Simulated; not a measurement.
# BAsO4, first-principles data

BAsO4:
```xyz
6
Lattice="-2.2430 2.2430 3.4062 2.2430 -2.2430 3.4062 2.2430 2.2430 -3.4062" Properties=species:S:1:pos:R:3 pbc="T T T"
B      2.2430     0.0000     1.7031
As     0.0000     0.0000     0.0000
O      0.7083     1.2357    -0.9028
O     -1.0073     1.5347     4.3089
O      1.5347     1.0073     2.5034
O      3.2503     0.7083     0.9028
```

Space group I-4 (No. 82); conventional cell a = 4.4860 Å, b = 4.4860 Å, c = 6.8123 Å, α = 90.00°, β = 90.00°, γ = 90.00°.

Method: DFT-r²SCAN with PAW potentials. Structure relaxed to zero pressure with the same functional. Other levels are named where they apply.

### Cell and energy

```
Quantity             Result
---------------  ----------
Volume per atom    11.42 Å³
Density          3.63 g/cm³
```

### Electronic structure

```
Item                                                                      Result
----------------------------------------  --------------------------------------
Band gap                                                      5.52 eV (indirect)
Valence-band maximum                                                        at N
Conduction-band minimum                                                     at Γ
Smallest direct gap on the standard path                                 6.00 eV
Electron effective mass                   0.59, 0.67, 0.67 mₑ (principal values)
Hole effective mass                          1.3, 2.5, 4.0 mₑ (principal values)
```

### Mechanics

```
Quantity                              Result
----------------------------------  --------
Bulk modulus (Birch–Murnaghan fit)  55.8 GPa
Pressure derivative B′                   3.0
```

The first step of the workflow began from a Materials Project structure, measured or hypothetical; the Crystallography Open Database files this formula in space group No. 82, but the cells were not matched. Its standing as an ambient phase is unchecked. The cell was relaxed with r²SCAN under the symmetry of its start; its stability against distortions is not shown here. Spin–orbit coupling is left out wherever it is not named.

Potentials: the later of the program's two PAW sets.
